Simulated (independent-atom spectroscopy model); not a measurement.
Calculated: angle-resolved photoelectron peak ratio of a uniform film on a substrate, with effective attenuation lengths from TPP-2M inelastic mean free paths (nominal band gaps) corrected for elastic scattering by the single-scattering albedo, Dirac-Hartree-Slater cross sections, magic-angle geometry in the dipole approximation. Angles are from the surface normal. Film La (5.72 g/cm³) on Si (2.33 g/cm³), photon energy 1486.7 eV, peaks La 3d5/2 (film) and Si 2s (substrate).

Attenuation lengths: 1.21 nm for the film peak in the film, 2.16 nm for the substrate peak in the film and 2.75 nm in the substrate.

Task: The model is R = R∞·[1 − exp(−d/(L_f cos θ))]/exp(−d/(L_s cos θ)), with L_f and L_s the lengths of the film and substrate peaks in the film, and R∞ = 6.278 the ratio of the two bulk signals. How thick is the film?

```
emission angle (°)  film/substrate ratio
                 0                  7.54
                10                  7.67
                20                  8.10
                30                  8.93
                40                  10.4
                45                  11.5
                50                  13.0
                55                  15.1
```

Result: d = 1.3 nm. At normal emission 1 − exp(−d/L_f) = 0.658 and exp(−d/L_s) = 0.548, which gives R ≈ 7.54.
